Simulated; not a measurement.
An unnamed-code run. Input:

Unnamed-code input:
```yaml
crystal:
  lattice:
    - [0.0, 4.1077216864, 4.1077216864]
    - [4.1077216864, 0.0, 4.1077216864]
    - [4.1077216864, 4.1077216864, 0.0]
  atoms:
    - { symbol: Ge, position: [0.625, 0.625, 0.625] }
    - { symbol: Ge, position: [0.125, 0.625, 0.625] }
    - { symbol: Ge, position: [0.625, 0.125, 0.625] }
    - { symbol: Ge, position: [0.625, 0.625, 0.125] }
    - { symbol: Ge, position: [0.25, 0.25, 0.25] }
    - { symbol: Ge, position: [0.0, 0.0, 0.0] }
    - { symbol: N, position: [0.8668983828, 0.8668983828, 0.8668983828] }
    - { symbol: N, position: [0.3993048517, 0.8668983828, 0.8668983828] }
    - { symbol: N, position: [0.8668983828, 0.3993048517, 0.8668983828] }
    - { symbol: N, position: [0.8668983828, 0.8668983828, 0.3993048517] }
    - { symbol: N, position: [0.3831016172, 0.3831016172, 0.3831016172] }
    - { symbol: N, position: [0.8506951483, 0.3831016172, 0.3831016172] }
    - { symbol: N, position: [0.3831016172, 0.8506951483, 0.3831016172] }
    - { symbol: N, position: [0.3831016172, 0.3831016172, 0.8506951483] }
kpoints:
  mp_grid: { grid: [4, 4, 4] }
hamiltonian:
  xc: hse06
  pseudopotentials: { kind: paw }
scf:
  n_extra_bands: 14
  occupations: { method: fixed }
output:
  eigenvalues: true
  eigenstates:
    e_range: [-9.0, 12.0]
    kpoints:
      - [0.0, 0.276042, -0.28125]  # VBM
      - [0.0, 0.0, 0.0]  # CBM
      - [0.0, 0.0, 0.0]  # GAMMA
      - [0.5, 0.0, 0.5]  # X
      - [0.5, 0.5, 0.5]  # L
      - [0.5, 0.25, 0.75]  # W
      - [0.375, 0.375, 0.75]  # K
      - [0.625, 0.25, 0.625]  # U
```

Output (shortened):

```
Pseudopotentials: kind: paw
Pseudopotential: Ge, paw, valence charge 14
Pseudopotential: N, paw, valence charge 5
Functional definition: HSE06
davidson cushion auto → on  (no smearing: the cushion is to keep the highest requested band from converging to the state above it …
Crystal: 14 atoms, lattice volume = 138.622 Å³
Basis set: ecut = 420 eV, 2733 PW (Γ)
Bands: 76, of which v1, the nominal top of the filled ones, is band 62 counted from 1 (61 counted from 0)
Symmetry: 48 space group operations
Space group: Fd-3m (ITA 227), of the structure as read, at distance tolerance 5.2e-5 Å
k-points: 8 of 64
PAW frozen core: Ge, regenerated for the run's functional, and the local potential with it
PAW frozen core: N, regenerated for the run's functional, and the local potential with it
Initial wavefunctions: pseudopotential atomic-orbital guess
Eigensolver: davidson
Functional: x = pbe(κ = 0.804, μ = 0.2195149727645171), c = pbe(β = 0.06672455060314922), warm-up for x = pbe(κ = 0.804, μ = 0.2195149727645171) + 0.25 (exact …
SCF iter   1: F=—  HF=-28840.485256 eV  |F-HF|=—  |Δ(HF+E_count)|=         —  Δρ=2.58e-3  dr2=1.03e-2  ethr=1.77e-3  ⟨swp⟩=6.4  Hψ=2554  notcnv=0
preconditioner: auto → none
SCF iter   2: F=—  HF=-28840.486321 eV  |F-HF|=—  |Δ(HF+E_count)|=   1.07e-3  Δρ=1.24e-3  dr2=2.34e-3  ethr=8.30e-6  ⟨swp⟩=4.6  Hψ=1919  notcnv=0  defer=3
iter 3 solved again at ethr=1.43e-7 eV; its pass at ethr=1.89e-6 eV (dr2=1.78e-4 eV) is discarded
SCF iter   3: F=-28840.486420 eV  HF=-28840.486109 eV  |F-HF|=3.12e-4  |Δ(HF+E_count)|=   2.13e-4  Δρ=6.28e-4  dr2=1.78e-4  ethr=1.43e-7  ⟨swp⟩=2.1  Hψ=2935  notcnv=0
SCF 1 stopped early in 3 iterations: F = -28840.486420 eV  dr2 = 1.78e-4
Crystal: 14 atoms, lattice volume = 138.622 Å³
Initial density: handed on by an earlier stage of this run
Initial wavefunctions: those handed on with the density
Functional: x = pbe(κ = 0.804, μ = 0.2195149727645171) + 0.25 (exact − pbe) at short range (hse, ω = 0.20786987370883472 Å⁻¹), c = pbe(β = 0.06672455060314922); HSE06 as pw.x's `hse` composes it (authors' and Libxc's form: `xc: wpbeh`)
Exchange kernel: α = 0.2500, screened, ω = 0.2079 Å⁻¹, Wigner–Seitz truncation, v(0) = 1046.4601 eV·Å³, q-mesh 4×4×4, nearest image of the exchange supercell L …
Frozen-core exchange: fock
SCF iter   1: F=—  HF=-28845.491383 eV  |F-HF|=—  |Δ(HF+E_count)|=         —  Δρ=1.47e-2  dr2=9.98e-2  ethr=1.44e-6  ⟨swp⟩=7.1  Hψ=3252  notcnv=0
preconditioner: auto → none
SCF iter   2: F=—  HF=-28845.431592 eV  |F-HF|=—  |Δ(HF+E_count)|=   5.98e-2  Δρ=5.36e-3  dr2=2.43e-2  ethr=1.44e-6  ⟨swp⟩=4.0  Hψ=2233  notcnv=0
SCF iter   3: F=—  HF=-28845.427197 eV  |F-HF|=—  |Δ(HF+E_count)|=   4.40e-3  Δρ=1.90e-3  dr2=7.08e-3  ethr=1.44e-6  ⟨swp⟩=4.0  Hψ=1770  notcnv=0
SCF iter   4: F=—  HF=-28845.479899 eV  |F-HF|=—  |Δ(HF+E_count)|=   5.27e-2  Δρ=1.72e-3  dr2=2.59e-3  ethr=1.28e-6  ⟨swp⟩=4.0  Hψ=2313  notcnv=0
SCF iter   5: F=—  HF=-28845.478961 eV  |F-HF|=—  |Δ(HF+E_count)|=   9.39e-4  Δρ=3.56e-4  dr2=2.61e-4  ethr=1.28e-6  ⟨swp⟩=3.0  Hψ=1899  notcnv=0
SCF iter   6: F=-28845.479585 eV  HF=-28845.479613 eV  |F-HF|=2.84e-5  |Δ(HF+E_count)|=   6.53e-4  Δρ=1.82e-4  dr2=4.55e-5  ethr=1.35e-7  ⟨swp⟩=4.0  Hψ=1718  notcnv=0
SCF 2 stopped early in 6 iterations: F = -28845.479585 eV  dr2 = 4.55e-5
hybrid outer 1: dexx = +5.915e-2 eV, tail = 3.18e-4 eV
Crystal: 14 atoms, lattice volume = 138.622 Å³
Exchange kernel: α = 0.2500, screened, ω = 0.2079 Å⁻¹, Wigner–Seitz truncation, v(0) = 1046.4601 eV·Å³, q-mesh 4×4×4, nearest image of the exchange supercell L …
Frozen-core exchange: fock
SCF iter   1: F=—  HF=-28845.479959 eV  |F-HF|=—  |Δ(HF+E_count)|=         —  Δρ=1.06e-4  dr2=9.72e-6  ethr=1.28e-6  ⟨swp⟩=3.1  Hψ=1415  notcnv=0
preconditioner: auto → none
iter 2 solved again at ethr=1.02e-10 eV; its pass at ethr=7.56e-9 eV (dr2=1.26e-7 eV) is discarded
SCF iter   2: F=—  HF=-28845.479959 eV  |F-HF|=—  |Δ(HF+E_count)|=   2.25e-8  Δρ=1.31e-5  dr2=5.53e-7  ethr=1.02e-10  ⟨swp⟩=2.9  Hψ=3455  notcnv=0
SCF iter   3: F=—  HF=-28845.479961 eV  |F-HF|=—  |Δ(HF+E_count)|=   2.13e-6  Δρ=1.59e-5  dr2=4.05e-7  ethr=1.01e-10  ⟨swp⟩=5.0  Hψ=2132  notcnv=0
SCF iter   4: F=-28845.479961 eV  HF=-28845.479961 eV  |F-HF|=1.41e-9  |Δ(HF+E_count)|=   1.13e-7  Δρ=3.82e-6  dr2=1.39e-8  ethr=1.01e-10  ⟨swp⟩=3.0  Hψ=1694  notcnv=0
SCF 3 converged in 4 iterations: F = -28845.479961 eV  dr2 = 1.39e-8
hybrid outer 2: dexx = +2.518e-6 eV, tail = 1.03e-7 eV, Δε = 2.91e-3 eV (about 8.43e-5 eV left of the loop's levels)
NSCF: frozen V_eff on 8 k-points
hybrid SCF converged: 2 outer / 10 inner (+3 warm-up), last move |dexx| = 2.52e-6 eV, tail = 1.03e-7 eV
Stability not checked (fock_operator)
Free energy (F): -28845.479961 eV
Frozen-core exchange: fock
Harris-Foulkes:  -28845.479961 eV  (|F-HF|=1.41e-9)
Internal energy: -28845.479961 eV  (E = F + TS)
E sigma→0 (E₀):  -28845.479961 eV
Fermi energy:    11.317998 eV
--- Per-component energies (eV) ---
  E_band       = -662.272023
  E_kinetic    = 1732.003224
  E_local      = -13863.572859  (includes V_loc(G=0)·N_el)
  E_nonlocal   = 2907.567638
  E_hartree    = 5985.384288
  E_xc         = -753.986236
  E_vxc        = -803.178862  (∫ρ·V_xc dr)
  E_exx        = -439.644415  (= α·E_x^exact, valence–valence)
  E_paw        = -12919.337482  (= ΣΔE_a)
  E_vpaw       = -1726.570459  (= ΣTr[D̂ρ^β])
  E_aug_tail   = 0.003164  (compensation charges beyond the density's cutoff)
  E_ewald      = -11491.527867
  E_core_change = -2.369415  (= ΣΔE_core)
  E_smearing   =  0.000000  (= −TS)
  E_closure    = 0.000000  (closes the sum)
  Σ components = -28845.479961   (vs F -28845.479961, Δ=3.64e-12)
  [band-id]    e_kinetic+e_local+e_nonlocal+2·e_hartree+e_vxc+2·e_exx+e_vpaw+e_augmentation_tail = -662.268408   (vs E_band -662.272023, Δ=3.61e-3)
--- Band table (eV; the first three rows and the last of 8) ---
  k-point 0: bands = ["-15.7967", "-15.7967", "-15.7967", "-15.7844", "-15.7844", "-15.7844", "-15.6862", "-15.6862", "-15.6797", "-15.6797", "-15.4911", "-15.4911", "-15.4911", "-15.3614", "-15.3549", "-15.3549", "-15.2780", "-15.2780", "-15.2780", "-15.2188", "-15.2188", "-15.2188", "-15.1918", "-15.1918", "-15.1852", "-15.1852", "-15.1852", "-15.1258", "-15.1258", "-15.1258", "-8.5937", "-5.5104", "-4.4220", "-4.4220", "-4.4220", "-3.2632", "-3.2632", "-3.2632", "-0.0454", "1.0127", "1.7703", "1.7703", "1.7703", "4.1366", "4.1366", "6.9072", "6.9072", "6.9072", "8.5451", "8.5451", "8.5451", "9.7121", "9.7121", "9.7121", "10.8384", "10.8384", "10.8384", "10.9404", "10.9404", "11.2705", "11.2705", "11.2705", "14.7629", "14.7629", "14.7629", "14.9957", "15.5998", "18.1007", "19.0221", "19.0221", "19.0221", "21.3402", "21.3402", "21.3402", "21.4583", "21.4583"]
  k-point 1: bands = ["-15.7949", "-15.7949", "-15.7901", "-15.7896", "-15.7861", "-15.7861", "-15.6860", "-15.6860", "-15.6800", "-15.6800", "-15.4907", "-15.4659", "-15.4659", "-15.3556", "-15.3556", "-15.3445", "-15.2945", "-15.2945", "-15.2781", "-15.2257", "-15.2143", "-15.2143", "-15.1965", "-15.1934", "-15.1934", "-15.1845", "-15.1845", "-15.1392", "-15.1392", "-15.1258", "-8.2671", "-5.8925", "-4.9015", "-4.3161", "-4.3161", "-3.6153", "-3.5009", "-3.5009", "0.6560", "1.8200", "2.1491", "2.1491", "2.8684", "4.6021", "4.6021", "5.9718", "6.7473", "6.7473", "8.0340", "8.0340", "8.2780", "8.7148", "9.1761", "9.4527", "9.4527", "10.1154", "10.1154", "10.6882", "10.6882", "10.9792", "11.1935", "11.1935", "15.4358", "15.8225", "15.8225", "16.4430", "16.5562", "18.7096", "19.6783", "19.7267", "19.7267", "20.3054", "21.1310", "21.1310", "21.9033", "21.9033"]
  k-point 2: bands = ["-15.7958", "-15.7921", "-15.7921", "-15.7888", "-15.7888", "-15.7824", "-15.6855", "-15.6855", "-15.6806", "-15.6806", "-15.4908", "-15.4274", "-15.4274", "-15.3679", "-15.3679", "-15.3194", "-15.3134", "-15.3134", "-15.2782", "-15.2454", "-15.2093", "-15.2093", "-15.2029", "-15.1937", "-15.1937", "-15.1803", "-15.1803", "-15.1571", "-15.1571", "-15.1258", "-7.5902", "-6.8764", "-4.9001", "-4.0655", "-4.0655", "-4.0071", "-3.8766", "-3.8766", "1.5069", "2.3710", "2.7126", "2.7126", "4.7075", "4.7075", "5.3026", "5.4617", "5.7350", "6.9596", "6.9596", "7.3768", "7.7992", "7.7992", "8.7260", "8.7260", "8.9337", "9.3435", "9.3435", "10.5826", "10.5826", "10.6437", "11.2003", "11.2003", "16.4088", "16.7005", "17.7380", "17.7380", "18.0968", "18.0968", "18.1180", "18.3312", "20.7524", "20.8486", "22.0737", "22.3190", "22.3190", "22.4057"]
  k-point 7: bands = ["-15.7957", "-15.7957", "-15.7910", "-15.7910", "-15.7827", "-15.7827", "-15.6831", "-15.6831", "-15.6828", "-15.6828", "-15.4455", "-15.4455", "-15.3947", "-15.3947", "-15.3532", "-15.3532", "-15.2959", "-15.2959", "-15.2789", "-15.2789", "-15.2068", "-15.2068", "-15.2028", "-15.2028", "-15.1873", "-15.1873", "-15.1672", "-15.1672", "-15.1500", "-15.1500", "-6.8497", "-6.8497", "-5.7020", "-5.7020", "-3.6961", "-3.6961", "-3.6020", "-3.6020", "2.2946", "2.2946", "3.9941", "3.9941", "4.5584", "4.5584", "5.4215", "5.4215", "6.1374", "6.1374", "6.4005", "6.4005", "7.8909", "7.8909", "8.0971", "8.0971", "9.1183", "9.1183", "9.4078", "9.4078", "10.0399", "10.0399", "10.8396", "10.8396", "18.2929", "18.2929", "18.7976", "18.7976", "18.8660", "18.8660", "18.9850", "18.9850", "20.8791", "20.8791", "21.8193", "21.8193", "22.2981", "22.2981"]
  band table: 76 of 76 bands, residual norms ≤ 1.0e-3 eV
```

Cost: roughly 9 core-minutes on shared cores.

The points marked VBM and CBM come from a semilocal run.

The r²SCAN relaxation kept the symmetry of its start. Spin–orbit coupling is left out wherever it is not named.

Potentials: the later of the program's two PAW sets.

The unnamed code is a plane-wave DFT program.
